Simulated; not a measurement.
## Does relaxation matter for the field gradients of Bi₂Se₃?

Start: an entry of the Crystallography Open Database (COD), atoms as given.

```xyz
5
Lattice="2.0715 1.1960 9.5453 -2.0715 1.1960 9.5453 0.0000 -2.3920 9.5453" Properties=species:S:1:pos:R:3 pbc="T T T"
Bi    0.0000    0.0000   11.4773
Bi    0.0000    0.0000   17.1587
Se    0.0000    0.0000    0.0000
Se    0.0000    0.0000    6.0622
Se    0.0000    0.0000   22.5738
```

Atoms are numbered from 1 in the order listed; like atoms form one site, named after its first atom.

All values are calculated (DFT, PBE, plane waves and PAW, scalar-relativistic, 420 eV cutoff, Γ-centred 9×9×9 k-points, Fermi–Dirac smearing 0.02 eV), not measured.

The largest force at the start is 0.16 eV/Å. Relaxing the ions at fixed cell moves them by 0.016 Å at most (atom 5, Se) and 0.010 Å rms.

```
site  atom  moved (Å)   first shell before    first shell after  V_zz before (10²¹ V/m²)  η before
  Bi     1      0.005  6 Se at 2.85–3.07 Å  6 Se at 2.86–3.07 Å                     0.76      0.00
 Se3     3      0.000       6 Bi at 3.07 Å       6 Bi at 3.07 Å                     7.50      0.00
 Se4     4      0.016       3 Bi at 2.85 Å       3 Bi at 2.86 Å                    -2.18      0.00
```

**Question.** What are V_zz and η after the relaxation?

**Answer.** 

```tsv
site	atom	V_zz after	η after	change of V_zz
Bi	1	0.67	0.00	-0.09
Se3	3	7.30	0.00	-0.20
Se4	4	-1.25	0.00	+0.93
```

The largest change of V_zz is on Se4, from -2.18 to -1.25. In per cent, |V_zz| changes by -12 on Bi, -42 to -3 on Se (all sites that start above 0.5).

Spin–orbit coupling is left out, which by the program's warning shifts gradients at and beside heavy atoms such as Bi by some per cent, and by up to a factor of two. With a gap of 0.2 eV on this mesh, small gradients can still move by 0.1 × 10²¹ V/m² or more as the k-mesh gets denser.

Timing: of two timed runs behind this (inputs of 5 atoms), the shorter took 10 s of wall time and the longer 24 s, on 4 threads of Intel Xeon Platinum 8259CL (Skylake/Cascade Lake). Launch command: `dft run input.yaml --threads 4 --pin off --max-ram 10240MiB --backend cpu --events-out ev --progress --plain --runs-dir out`. The hosts were shared, so the times are rough. The program was a development build.
